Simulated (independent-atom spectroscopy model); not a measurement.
Simulated: angle-resolved photoelectron peak ratio of a uniform film on a substrate, with effective attenuation lengths from TPP-2M inelastic mean free paths (nominal band gaps) corrected for elastic scattering by the single-scattering albedo, Dirac-Hartree-Slater cross sections, magic-angle geometry in the dipole approximation. Angles are from the surface normal. Film ZrO₂ (5.16 g/cm³) on Si (2.33 g/cm³), photon energy 1486.7 eV, peaks O 1s (film) and Si 2s (substrate).

Attenuation lengths: 1.63 nm for the film peak in the film, 2.17 nm for the substrate peak in the film and 2.75 nm in the substrate.

Question: The model is R = R∞·[1 − exp(−d/(L_f cos θ))]/exp(−d/(L_s cos θ)), with L_f and L_s the lengths of the film and substrate peaks in the film, and R∞ = 1.828 the ratio of the two bulk signals. How thick is the film?

```csv
emission angle (°),film/substrate ratio
0,3.73
10,3.81
20,4.09
30,4.65
40,5.68
45,6.52
50,7.75
55,9.67
```

Answer: d = 2.2 nm. At normal emission 1 − exp(−d/L_f) = 0.740 and exp(−d/L_s) = 0.363, which gives R ≈ 3.73.
